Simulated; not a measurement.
The relaxed structure here is a generated cell of WC: the first start was made by a random draw of sites in a space group, and the end was not matched to a known phase here, so it may be hypothetical. Known forms of WC include space group No. 187.

The end point of a relaxation of WC. Space group P6/mmm (No. 191). Method: r2SCAN (plane waves to 500 eV, PAW, scalar-relativistic).

```cif
data_C3W3
_chemical_formula_sum 'C3 W3'
_space_group_name_H-M_alt 'P 1'
_space_group_IT_number 1
_cell_length_a 5.29625
_cell_length_b 5.29625
_cell_length_c 2.86507
_cell_angle_alpha 90.000
_cell_angle_beta 90.000
_cell_angle_gamma 120.000
loop_
_space_group_symop_operation_xyz
  'x, y, z'
loop_
_atom_site_label
_atom_site_type_symbol
_atom_site_fract_x
_atom_site_fract_y
_atom_site_fract_z
_atom_site_occupancy
C1 C 0.50000 0.00000 0.00000 1
C2 C 0.00000 0.50000 0.00000 1
C3 C 0.50000 0.50000 0.00000 1
W1 W 0.33333 0.66667 0.50000 1
W2 W 0.66667 0.33333 0.50000 1
W3 W 0.00000 0.00000 0.50000 1
```

| Quantity | Result |
|---|---|
| Volume per atom | 11.60 Å³ |
| Band gap | no gap (metallic) |
| Density of states at the Fermi level | about 0.25 states/eV/atom (0.05 eV Fermi–Dirac broadening, 10×10×16 k-mesh) |
| Shortest distances | C–W 2.10 Å; C–C 2.65 Å; W–W 2.87 Å |
| k-mesh | 10×10×16 |

Band energies at high-symmetry points (eV from the Fermi level; labels of this space group; no spin-orbit coupling), from −5 eV up to 1.3 eV:

| point | energies |
|---|---|
| Γ | -4.80 -4.80 -3.71 -1.59 -1.59 -1.33 -1.33 -0.67 0.36 0.43 0.43 |
| M | -4.90 -4.63 -4.09 -3.20 -3.03 -1.60 -1.20 -0.69 0.82 1.00 |
| K | -4.88 -3.65 -3.65 -3.17 -1.16 -0.83 -0.83 1.11 |
| A | -4.36 -2.65 -2.65 -1.72 -1.72 -0.54 -0.54 |
| L | -3.59 -3.40 -2.32 -1.83 -0.95 0.36 0.44 0.56 |
| H | -3.26 -3.20 -2.10 -2.10 -1.15 -1.15 0.94 0.94 |

No spin polarisation in the result.

The run could not lose the symmetry of its start, so the end can be a saddle point.
